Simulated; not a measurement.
# CoCl₂: relaxation

Input:

```yaml
crystal:
  lattice:
    - [5.71112574, 0.0, 0.0]
    - [0.0, 5.71112574, 0.0]
    - [0.0, 0.0, 3.75421808]
  atoms:
    - { symbol: Co, position: [0.0, 0.0, 0.0], spin: 3.0 }
    - { symbol: Co, position: [0.5, 0.5, 0.5], spin: -3.0 }
    - { symbol: Cl, position: [0.304, 0.304, 0.0] }
    - { symbol: Cl, position: [0.696, 0.696, 0.0] }
    - { symbol: Cl, position: [0.804, 0.196, 0.5] }
    - { symbol: Cl, position: [0.196, 0.804, 0.5] }
kpoints:
  mp_grid: { grid: [4, 4, 6], shift: [0, 0, 0] }
magnetization:
  spin_polarized: true
scf:
  occupations: { method: gaussian, width: 0.0165 }
  lower_state_search: "off"
hamiltonian:
  pseudopotentials: { kind: paw }
  xc: r2scan
basis:
  ecutwfc: 500
  fft_grid_basis: typed
relax:
  max_steps: 80
  cell: { p_target: 5.0 }
output:
  forces: true
  stress: true
  eigenvalues: true
  bader: true
  populations: true
  elf: true
  write_potential: true
  volumetric_format: npy
  dos:
    e_range: [-12, 8]
    de: 0.05
    projected: { site_lists: { Cl: [Cl], Co: [Co] } }
checkpoint:
  read: saved_state
```

The command:

```bash
dft run input.yaml --threads 2 --pin off --max-ram 4096MiB --backend cpu --events-out ev --progress --plain --runs-dir out
```

Origin of the cell: a known structure type with other elements, at an estimated volume, so it need not be a known compound.

The saved state is a converged single point of the same cell, with its larger moments on Co1 up, Co2 down.

Steps («new basis» is an SCF on plane waves selected anew at the same cell):

```csv
step,ΔH (meV/atom),max force component (eV/Å),P (GPa),volume (Å³),SCF iterations,step was
1,0.0,0.018,-1.74,122.45,10,accepted
2,-43.1,0.004,3.43,113.16,10,accepted
3,-45.1,0.011,5.28,110.59,9,accepted
4,-45.1,0.011,4.98,110.95,6,accepted
5,-45.1,0.000,5.00,110.94,6,accepted
6,-44.5,0.000,4.97,110.94,10,new basis
```

The starting structure.

Space group P4_2/mnm (No. 136); the run's cell has a = 5.711 Å, b = 5.711 Å, c = 3.754 Å, α = 90.00°, β = 90.00°, γ = 90.00°. Shortest distances: Cl–Co 2.46 Å, Cl–Cl 3.17 Å.

After:

Space group P4_2/mnm (No. 136); the run's cell has a = 5.543 Å, b = 5.543 Å, c = 3.610 Å, α = 90.00°, β = 90.00°, γ = 90.00°. Shortest distances: Cl–Co 2.36 Å, Cl–Cl 3.11 Å.

```xyz
6
Lattice="5.5434 0.0000 0.0000 0.0000 5.5434 0.0000 0.0000 0.0000 3.6102" Properties=species:S:1:pos:R:3 pbc="T T T"
Co    0.0000    0.0000    0.0000
Co    2.7717    2.7717    1.8051
Cl    1.6722    1.6722    0.0000
Cl    3.8712    3.8712    0.0000
Cl    4.4439    1.0995    1.8051
Cl    1.0995    4.4439    1.8051
```

* Enthalpy lowered by: 44.5 meV/atom
* Volume change: -9.40 %
* Final pressure: 4.97 GPa
* Relaxation steps listed: 6
* Gap on the mesh: 1.13 eV
* Site moments at the end (small spheres, which read low): Co1 +2.5, Co2 -2.5 μB
* Total moment: 0.00 μB

Caveats: the relaxation held the start's symmetry, so the end may be a saddle point.

It ran for 3.4 min on 2 threads of Arm Neoverse V1, on a shared host, peak memory 0.84 GiB, from a saved density.
